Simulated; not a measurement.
ZrCu (CsCl type) was relaxed and computed twice (plane waves, PAW), once with LDA and once with PBEsol.

|  | run 1 | run 2 |
|---|---|---|
| cell | a = b = c = 3.1920 Å, α = β = γ = 90.00° | a = 3.224 Å, b = 3.224 Å, c = 3.224 Å, α = 90.00°, β = 90.00°, γ = 90.00° |
| ΔH_f (eV/atom) | -0.11 | -0.11 |
| B₀ by P(V) fit (GPa) | 141 | 131 |
| K_Hill (GPa) | 141 | 131 |
| G_Hill (GPa) | 28.8 | 28.8 |
| highest Γ mode, no LO–TO term (cm⁻¹) | 164 | 161 |
| Θ_D (K) | 254 | 255 |

**Question.** Which run used which functional?

**Answer.** Run 1 is LDA, run 2 is PBEsol.

Standing as an ambient phase not checked: ZrCu, CsCl type. All cells were relaxed under the symmetry of their starts (and spin orders); stability against distortions was not tested throughout. Rows with no word on spin ran without spin polarisation. Scalar-relativistic: spin–orbit coupling is off unless named, which matters more the heavier the elements.

Potentials: the later of the program's two PAW sets.

The program is a plane-wave DFT code.

Formation energies count from the lowest solids of the elements computed at the same level, not from gases.
